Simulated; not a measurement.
Sc2C:
```yaml
crystal:
  lattice:
    - [1.64950, 0.95234, 5.49089]
    - [-1.64950, 0.95234, 5.49089]
    - [0.00000, -1.90468, 5.49089]
  atoms:
    - { symbol: Sc, position: [0.74089, 0.74089, 0.74089] }
    - { symbol: Sc, position: [0.25911, 0.25911, 0.25911] }
    - { symbol: C, position: [0.00000, 0.00000, 0.00000] }
```

Relaxed with PBEsol. Special points in fractions of this cell's reciprocal vectors: Γ (0.000, 0.000, 0.000); T (0.500, 0.500, 0.500); H2 (0.813, 0.187, 0.500); H0 (0.500, -0.187, 0.187); L (0.500, 0.000, 0.000); S0 (0.343, -0.343, 0.000); S2 (0.657, 0.000, 0.343); F (0.500, 0.000, 0.500).

**Question.** List the band energies nearest the Fermi level at these points for PBEsol (plane waves, PAW).

**Answer.** In eV from the Fermi level; about four levels below and three above (degenerate sets whole), none deeper than 8.9 eV; points with the same levels are listed once.

```json
[
 {"k": "Γ", "below": "-3.65 -1.96 -1.30 -1.30", "above": "1.87 1.87 2.03"},
 {"k": "T", "below": "-4.46 -1.23 -1.23 -0.59", "above": "1.29 2.06 2.06"},
 {"k": "H2", "below": "-8.67 -2.74 -2.52 -1.72", "above": "0.07 0.60 1.45"},
 {"k": "L", "below": "-1.83 -1.26 -0.18 -0.04", "above": "0.88 3.24 3.60"},
 {"k": "S0", "below": "-8.66 -2.70 -2.55 -1.72", "above": "0.09 0.58 1.50"},
 {"k": "F", "below": "-1.80 -1.34 -0.29 -0.10", "above": "1.41 3.73 3.78"}
]
```

Space group R-3m. The start of the workflow was typed in or built on a structure type; neither database checked (COD, Materials Project) lists it. Its standing as an ambient phase is unchecked. The cell was relaxed with PBEsol under the symmetry of its start; whether a distortion lowers the energy is not shown. The run is not spin-polarised.

Potentials: the earlier of the program's two PAW sets. The files were generated under PBE; for other functionals the program regenerates the frozen cores, and for LDA and PBEsol the local potential too.
